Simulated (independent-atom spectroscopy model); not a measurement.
AlN: X-ray fluorescence

Material: AlN, density 3.26 g/cm³ (nominal value). Simulated primary fluorescence of a thick homogeneous sample (Sherman equation, xraylib cascade cross sections); no secondary enhancement or detector response. Only a fixed set of main lines is modelled (Kα, Kβ; from Sc Lℓ, Lη, Lα, Lβ1-4,6,15, Lγ1-3; from Gd Mα and Mβ, which are rough), and Siegbahn partners within 80 eV are merged at their weighted mean. Lines under 1 keV or 0.3 % are left out.

Conditions: 59.54 keV photons, incidence 30°, take-off 60° from the surface.

```
energy (keV)  assignment  relative intensity  depth (μm)
       1.487    Al Kα1,2               100.0         4.1
       1.554    Al Kβ1,3                 1.5         4.6
```

The depth is the 1/e sampling depth of each line in this geometry.

No peak is listed for N: its lines are not excited, lie outside the range or fall under the cut.
